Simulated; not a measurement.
### Question
Each is relaxed and computed with DFT-PBE with PAW potentials. Which is the only one with a gap?
(A) NiGe, CsCl type
(B) NiSb, CsCl type
(C) SiNi3, Cu3Au type
(D) NiO, nearly rock salt

### Answer
D, NiO, nearly rock salt. NiO: gap 0.94 eV (indirect); NiGe: metal; SiNi3: metal; NiSb: metal. Spin orders computed, not proven ground states: NiO, nearly rock salt antiferromagnetic. Constructed cells (a structure type filled with these elements, in neither database checked): NiGe, CsCl type; NiSb, CsCl type. Began spin-polarised and lost the moments: NiGe, CsCl type; NiSb, CsCl type. All cells were relaxed under the symmetry of their starts (and spin orders); stability against distortions was not tested throughout. Rows with no word on spin ran without spin polarisation. No Hubbard U is applied. Spin–orbit coupling is left out wherever it is not named.

Potentials: the earlier of the program's two PAW sets.
